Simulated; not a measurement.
Ti₅Si:
```
Ti5Si
1.0
    2.45717     1.41865     4.36633
   -2.45717     1.41865     4.36633
    0.00000    -2.83730     4.36633
Ti Si
5 1
Cartesian
  0.00000   0.00000   1.97940
  0.00000   0.00000  11.11960
  0.51347   1.41865   4.36633
 -1.48532  -0.26464   4.36633
  0.97185  -1.15401   4.36633
  0.00000   0.00000   6.54950
```

Relaxed with LDA. Special points in fractions of this cell's reciprocal vectors: Γ (0.000, 0.000, 0.000); T (0.500, 0.500, 0.500); H2 (0.763, 0.237, 0.500); H0 (0.500, -0.237, 0.237); L (0.500, 0.000, 0.000); S0 (0.369, -0.369, 0.000); S2 (0.631, 0.000, 0.369); F (0.500, 0.000, 0.500).

Question: List the band energies nearest the Fermi level at these points for plane-wave PAW LDA.

Answer: In eV from the Fermi level; about four levels below and three above (degenerate sets whole), none deeper than 8.9 eV; points with the same levels are listed once.

| k | below | above |
|---|---|---|
| Γ | -0.78 -0.08 -0.08 -0.01 | 1.11 1.11 1.55 |
| T | -0.58 -0.54 -0.54 -0.24 | 0.25 0.25 0.95 |
| H2 | -0.47 -0.44 -0.26 -0.23 | 0.66 0.78 1.12 |
| L | -1.60 -1.18 -0.80 -0.55 | 0.37 0.57 0.61 |
| S0 | -0.63 -0.45 -0.19 -0.11 | 0.74 0.82 1.05 |
| F | -0.62 -0.35 -0.10 -0.08 | 0.62 0.78 1.05 |

Space group R32. The workflow started from a Materials Project entry (that database holds measured and hypothetical structures alike); the Crystallography Open Database copy checked does not list it. Whether it is the stable phase at ambient conditions was not checked. Symmetry was held in the LDA relaxation; of distortions, only those at the zone centre were tested. No spin polarisation was allowed.

Potentials: the later of the program's two PAW sets.
